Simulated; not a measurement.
Zn2SnO4 (spinel, Fd-3m), DFT-PBEsol with PAW potentials. The conduction-band minimum lies at Γ, with 1 equivalent valley. Second derivatives d²E/dk² of the lowest band at one valley (eV·Å²), along Cartesian directions:

| direction | d²E/dk² |
|---|---|
| [100] | 43.68 |
| [010] | 43.68 |
| [001] | 43.68 |
| [110] | 43.67 |
| [101] | 43.67 |
| [011] | 43.67 |

Question: Find the principal effective masses, the density-of-states mass and the conductivity mass.

Answer: Off-diagonal terms follow from H_xy = H[110] − (H_xx + H_yy)/2, and m*/mₑ = 7.620 eV·Å² over each eigenvalue: 0.17, 0.17, 0.17. One valley's DOS mass (m₁m₂m₃)^(1/3) = 0.17, conductivity mass 3/(Σ 1/mᵢ) = 0.17 mₑ.

Question: What effective density of states Nc follows at 300 K for parabolic valleys?

Answer: Nc = 2.509e19 × 1 × (0.17)^(3/2) ≈ 1.8e18 cm⁻³.

The cell is a constructed one: a structure type filled with these elements; the Crystallography Open Database copy checked does not list it. Its standing as an ambient phase is unchecked. The PBEsol relaxation kept the symmetry of its start; of distortions, only those at the zone centre were tested. Scalar-relativistic: spin–orbit coupling is off unless named, which matters more the heavier the elements.

Potentials: the earlier of the program's two PAW sets. The files were generated under PBE; for other functionals the program regenerates the frozen cores, and for LDA and PBEsol the local potential too.

Edges and masses are those of Kohn–Sham bands, whose gap is no quasiparticle gap.
